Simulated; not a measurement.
## Heat capacity per volume for small, fast devices

The energy that a pulse needs to warm a small volume, and the thermal time constant, scale with heat capacity per volume.

The reference row is Si. A cube of 20 nm edge is warmed by 100 K from 300 K, with the heat capacity held at its 300 K value. All rows have a gap.

### Data

Where the numbers come from: C_V, highest phonon, zero-point energy, vibrational entropy: r²SCAN, harmonic phonons over the whole zone; volume per atom: r²SCAN, relaxed cell.

Model: share of the Dulong–Petit value = C_V/24.94; C per volume = C_V/(0.6022 V); energy = C per volume × edge³ × ΔT, with 1 nm³ = 10⁻²¹ cm³.

| crystal | C_V at 300 K (J/(K·mol of atoms)) | V (Å³/atom) | highest phonon (cm⁻¹) | zero-point energy (meV/atom) | vibrational entropy at 300 K (J/(K·mol of atoms)) | share of 3R (%) | C per volume (J/(K·cm³)) | energy (fJ) |
|---|---|---|---|---|---|---|---|---|
| ZnO (wurtzite) | 20.0 | 11.81 | 566 | 59 | 22.2 | 80 | 2.812 | 2.2 |
| CaO (rock salt) | 21.0 | 13.78 | 566 | 55 | 19.9 | 84 | 2.531 | 2.0 |
| α-quartz SiO2 | 14.7 | 12.62 | 1242 | 105 | 13.9 | 59 | 1.934 | 1.5 |
| Li2O (anti-fluorite) | 17.2 | 7.97 | 745 | 83 | 12.0 | 69 | 3.584 | 2.9 |
| CuI (zinc blende) | 24.4 | 27.31 | 148 | 19 | 46.2 | 98 | 1.484 | 1.2 |
| Si (diamond type), reference | 19.7 | 20.17 | 518 | 63 | 18.8 | 79 | 1.622 | 1.3 |
| CdO (rock salt) | 22.2 | 13.03 | 485 | 43 | 28.0 | 89 | 2.829 | 2.3 |

Runs started from generated or typed cells of the structure named: ZnO; CuI; Si; CdO. Spin–orbit coupling is left out unless named.

### Worked example

Worked for CdO:

share of 3R: 100 × 22.2/24.94 = 89 %; heat capacity per volume: 22.2/(0.6022 × 13.03) = 2.829 J/(K·cm³); energy: 2.829 × 20³ × 100 × 10⁻⁶ = 2.3 fJ.

### Result

By heat capacity per volume (lowest first): CuI (1.484 ± 0.056), Si (1.622 ± 0.061), α-quartz SiO2 (1.934 ± 0.072), CaO (2.531 ± 0.095), ZnO (2.812 ± 0.11) ≈ CdO (2.829 ± 0.11), Li2O (3.584 ± 0.13). The ± follows from allowances picked for this note (C_V 2 %, volume per atom 1 %, 3 % for the model), carried to first order and added in quadrature; ≈ joins neighbours closer than their two ± added in quadrature. 1 of the 6 others clearly beat the reference on this figure.

Share of 3R falls with zero-point energy in these rows (rank correlation −1.00 over 7 rows). The usual reason: stiff, high-frequency modes are frozen out at room temperature. Heat capacity per volume falls with volume per atom in these rows (rank correlation −0.82 over 7 rows). The usual reason: near the classical limit every atom holds 3k_B, so the number of atoms per volume decides.

### Caveats

Constant-volume harmonic values; C_P is higher, by little in stiff crystals and by several percent in soft ones. Where several phases of a formula are at hand, those over 0.1 eV/atom above the lowest were not drawn (by r²SCAN where it compared them, else by the largest value; a layered or molecular lowest phase counts only with a dispersion term); other phases could lie lower still. The rows are a sample and no shortlist: familiar crystals first, some related and some not, whatever their agreement with measurement; tables with many equal figures were not kept. Limits of the draw: crystals with a gap; no unfamiliar magnets, and cubic perovskites only if shown or known to be stable. As a rule kept out of such tables: 4f compounds, open-shell compounds run without a Hubbard term, cells found unstable in the tests at hand, cells close to a higher symmetry, and runs set to a pressure or over 12 % in volume from the crystal's fullest run.
